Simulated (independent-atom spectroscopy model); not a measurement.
## TbFe₂Si₂: calculated X-ray and electron spectroscopy data

Density 7.357 g/cm³ (from a DFT-relaxed cell); formula mass 327 g/mol; mass fractions Tb 48.6 %, Fe 34.2 %, Si 17.2 %.

**X-ray fluorescence.** Simulated primary fluorescence of a thick homogeneous sample (Sherman equation, xraylib cascade cross sections); no secondary enhancement or detector response. Only a fixed set of main lines is modelled (Kα, Kβ; from Sc Lℓ, Lη, Lα, Lβ1-4,6,15, Lγ1-3; from Gd Mα and Mβ, which are rough), and Siegbahn partners within 80 eV are merged at their weighted mean. Lines under 1 keV or 0.3 % are left out.

Conditions: 15 keV photons, incidence 30°, take-off 60° from the surface.

```
energy (keV)  assignment  relative intensity  depth (μm)
       5.546       Tb Lℓ                 1.7         3.6
       6.269    Tb Lα1,2                50.3         4.3
       6.284       Tb Lη                0.83         4.3
       6.400    Fe Kα1,2               100.0         4.4
       6.940      Tb Lβ4                 6.8         5.0
       6.977      Tb Lβ1                35.4         5.0
       7.058    Fe Kβ1,3                15.3         5.1
       7.097      Tb Lβ3                 9.8         5.1
       7.116      Tb Lβ6                0.38         3.4
       7.367   Tb Lβ2,15                 7.0         3.6
       8.105      Tb Lγ1                 3.8         3.1
       8.413    Tb Lγ2,3                 2.3         2.9
```

The depth is the 1/e sampling depth of each line in this geometry.

**X-ray optical constants.** Computed refractive index n = 1 − δ + iβ (Henke tables, independent atoms, no near-edge structure). The attenuation length counts photoabsorption alone, and no critical angle is given where β exceeds 0.3 δ.

| hν (eV) | δ | β | attenuation length (μm) | critical angle (°) |
| --- | --- | --- | --- | --- |
| 183.3 | 1.846e-02 | 1.495e-02 | 0.0360 | – |
| 1070 | 8.422e-04 | 2.665e-04 | 0.346 | – |
| 1380 | 5.475e-04 | 2.471e-04 | 0.289 | – |
| 3530 | 1.056e-04 | 1.353e-05 | 2.07 | 0.832 |
| 4510.8 | 6.422e-05 | 5.627e-06 | 3.89 | 0.649 |
| 5370 | 4.481e-05 | 3.004e-06 | 6.12 | 0.542 |
| 6403.8 | 3.079e-05 | 1.589e-06 | 9.70 | 0.450 |
| 8047.8 | 1.935e-05 | 2.348e-06 | 5.22 | 0.356 |

The total electron density is 1.97 per Å³.

**Photoelectron survey.** Simulated without chemical shifts from Dirac-Slater cross sections, dipole angular factors and TPP-2M paths; analyser transmission is flat. The TPP-2M gap parameter is set to 0, which shortens the paths if the solid is an insulator. At this photon energy non-dipole terms are ignored and TPP-2M is extrapolated. Listed are full shells bound by more than 14 eV, with kinetic energy above 150 eV and area above 1 % of the strongest (a doublet is listed only if both partners pass the cuts on binding and kinetic energy, and then whole if its stronger partner passes 1 %); Auger lines and the 2s levels of N, O and F are left out, and shallow levels are bands in real solids.

Conditions: photon energy 9251.7 eV, 45° between source and analyser.

```
binding energy (eV)  assignment  relative intensity
               22.6    Tb 5p3/2                 1.6
               28.7    Tb 5p1/2                 1.0
               45.6       Tb 5s                 1.3
               52.7       Fe 3p                 2.2
               91.3       Fe 3s                 3.4
              149.7       Si 2s                 2.2
              150.5       Tb 4d                 9.4
              284.1    Tb 4p3/2                12.0
              322.4    Tb 4p1/2                 7.3
              396.0       Tb 4s                 7.3
              706.8    Fe 2p3/2                10.5
              719.9    Fe 2p1/2                 5.7
              844.6       Fe 2s                22.1
             1241.1    Tb 3d5/2                25.0
             1276.9    Tb 3d3/2                18.4
             1611.0    Tb 3p3/2                48.9
             1768.0    Tb 3p1/2                28.8
             1839.0       Si 1s                29.1
             1968.0       Tb 3s                25.3
             7112.0       Fe 1s               100.0
             7514.0    Tb 2p3/2                95.0
             8252.0    Tb 2p1/2                38.0
             8708.0       Tb 2s                13.4
```
